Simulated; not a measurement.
From formation energies to a reaction energy: BiS2

These are results of an electronic-structure code, DFT PBE, scalar-relativistic, plane waves, PAW, not measurements. Settings: cutoff 420 eV, Γ-centred meshes spaced at most about 0.3 Å⁻¹, and about 0.25 Å⁻¹ or finer for metals (2π included), Gaussian smearing. No spin polarisation.

The zero of energy is the elements' standard structures at the same level; no fitted shifts are applied.

All energies are static (0 K, no zero-point motion). Weakly bound directions are ill-defined at this level, which has no dispersion term (Bi2S3 Pnma). These runs have no spin–orbit coupling, which can matter for Bi. The reference form of S is held partly by dispersion forces, which this level lacks.

A trial structure of BiS2 (reached from: random cell; relaxed: space group P4_2/mnm (No. 136), a = 6.295 Å, c = 4.287 Å) has a formation energy of 0.058 eV/atom. At its composition the lowest mixture among the elements and 4 reference phases computed alike (others may be missing) consists of these:

```
       phase             source  ΔE_f (eV/atom)
   S (solid)            element          -0.001
Bi2S3 (Pnma)  Materials Project          -0.362
```

The lowest database cell of S (-0.001) lies slightly below the reference, hence the non-zero entry.

Task: Write the balanced decomposition and find its energy per atom, per formula unit and per mole of formula units.

Result: Balancing Bi and S gives 2 BiS2 → S + Bi2S3. The left side holds 6 atoms, and the products take 1/6 (S) and 5/6 (Bi2S3) of them. The mixture therefore lies at 1/6 × (-0.001) + 5/6 × (-0.362) = -0.302 eV/atom. The reaction energy is -0.302 − (0.058) = -0.360 eV/atom. Times 3 atoms that is -1.080 eV per BiS2, and times 96.485 it is -104 kJ per mole of BiS2. Decomposition is downhill, so the trial structure is unstable against this mixture.
